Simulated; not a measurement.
Calculated with an electronic-structure code: CuS, relaxation

Launch command:

```bash
dft run input.yaml --threads 2 --pin off --max-ram 4096MiB --backend cpu --events-out ev --progress --plain --runs-dir out
```

The input file (plane waves):

```yaml
crystal:
  lattice:
    - [0.0, 2.74047118, 2.74047118]
    - [2.74047118, 0.0, 2.74047118]
    - [2.74047118, 2.74047118, 0.0]
  atoms:
    - { symbol: Cu, position: [0.0, 0.0, 0.0], spin: 1.0 }
    - { symbol: S, position: [0.25, 0.25, 0.25] }
kpoints:
  mp_grid: { grid: [7, 7, 7], shift: [0, 0, 0] }
magnetization:
  spin_polarized: true
scf:
  occupations: { method: fermi_dirac }
  lower_state_search: "off"
hamiltonian:
  pseudopotentials: { kind: paw }
  xc: r2scan
basis:
  ecutwfc: 500
  fft_grid_basis: typed
relax:
  max_steps: 60
  cell: { p_target: 0.0 }
  f_tol: 0.03
output:
  forces: true
  stress: true
  eigenvalues: true
  bader: true
  populations: true
  elf: true
  write_potential: true
  volumetric_format: npy
  dos:
    e_range: [-12, 8]
    de: 0.05
    projected: { site_lists: { Cu: [Cu], S: [S] } }
checkpoint:
  read: saved_state
```

Origin of the cell: a known structure type with other elements, at an estimated volume, so it need not be a known compound.

The smearing width isn't typed, so it takes its default of 0.1 eV.

The saved state is a converged single point of the same cell.

Steps («new basis» is an SCF on plane waves selected anew at the same cell):

| step | ΔF (meV/atom) | max force component (eV/Å) | P (GPa) | volume (Å³) | SCF iterations | step was |
| --- | --- | --- | --- | --- | --- | --- |
| 1 | 0.0 | 0.000 | -10.79 | 41.16 | 21 | accepted |
| 2 | -103.0 | 0.000 | -6.13 | 37.39 | 13 | accepted |
| 3 | -127.6 | 0.000 | 3.33 | 33.38 | 13 | accepted |
| 4 | -133.1 | 0.000 | -0.13 | 34.57 | 13 | accepted |
| 5 | -133.1 | 0.000 | 0.00 | 34.52 | 7 | accepted |
| 6 | -132.5 | 0.000 | -0.04 | 34.52 | 10 | new basis |

Before:

Space group F-43m (No. 216); the run's cell has a = 3.876 Å, b = 3.876 Å, c = 3.876 Å, α = 60.00°, β = 60.00°, γ = 60.00°. Shortest distances: Cu–S 2.37 Å.

The relaxed structure.

Space group F-43m (No. 216); the run's cell has a = 3.655 Å, b = 3.655 Å, c = 3.655 Å, α = 60.00°, β = 60.00°, γ = 60.00°. Shortest distances: Cu–S 2.24 Å.

```yaml
crystal:
  lattice:
    - [0.00000, 2.58431, 2.58431]
    - [2.58431, 0.00000, 2.58431]
    - [2.58431, 2.58431, 0.00000]
  atoms:
    - { symbol: Cu, position: [0.00000, 0.00000, 0.00000] }
    - { symbol: S, position: [0.25000, 0.25000, 0.25000] }
```

* Free energy lowered by: 132.5 meV/atom
* Volume change: -16.14 %
* Final pressure: -0.04 GPa
* Relaxation steps listed: 6
* Formation energy (elements under the same functional, gases as molecules, uncorrected): -0.277 eV/atom

Caveats: a starting moment was lost; no moments, though an odd count or open d shells may carry them; the k mesh is coarse if the cell is a metal; the relaxation held the start's symmetry, so the end may be a saddle point.

Time: 44 s on 2 threads of AMD EPYC 7B13 (Zen 3), with other jobs on the host, peak memory 0.54 GiB, from a saved density.
